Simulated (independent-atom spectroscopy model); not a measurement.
Calculated: refractive index n = 1 − δ + i β from Henke atomic scattering factors, independent atoms; the tables cover 30 eV to 30 keV.

The intended calculation: Zr₂Co₂₁B₆, density 8.289 g/cm³, photon energy 22162.9 eV.

Question: This was typed. What does the program do?

```yaml
formula: Zr6Co21B2
density: 8.289   # g/cm3
photon_energy: 22162.9   # eV
```

Answer: It runs and returns δ = 3.182e-06, β = 1.132e-07. The atom counts were typed in reverse order, Zr₆Co₂₁B₂ for Zr₂Co₂₁B₆. The sound input gives δ = 3.220e-06 and β = 8.686e-08.
